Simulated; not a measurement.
Values for one crystal, relaxed and computed with PBEsol in a plane-wave PAW code; other levels are named.

- Volume per atom: 11.48 Å³
- Electronic character: metallic (no gap)
- Formation energy from the elements (no fitted shifts): -1.53 eV/atom
- Bulk modulus (Birch–Murnaghan fit): 176 GPa
- Density of states at the Fermi level: 0.24 states/eV per atom (mean over ±0.08 eV)
- Zone-centre stability: no imaginary mode at Γ
- Pressure derivative B′: 4.6

Question: Which of these materials gives this?
A. ScTi3N, anti-perovskite
B. ScSi, CsCl type
C. TiSiO, P4/nmm (Ti on 2c, Si on 2a, O on 2c)
D. SiMo, CsCl type

Answer: C, TiSiO, P4/nmm (Ti on 2c, Si on 2a, O on 2c)

The start of the workflow was typed in or built on a structure type; neither database checked (COD, Materials Project) lists it. Its standing as an ambient phase is unchecked. The PBEsol relaxation kept the symmetry of its start. The workflow began spin-polarised and lost its moments. The compound may be a true metal, but semilocal functionals without U, or a wrong spin order, can also close a gap. The references are the lowest solids computed at this level, not always the standard phases (solids in place of the gases).

Potentials: the earlier of the program's two PAW sets. The files were generated under PBE; for other functionals the program regenerates the frozen cores, and for LDA and PBEsol the local potential too.
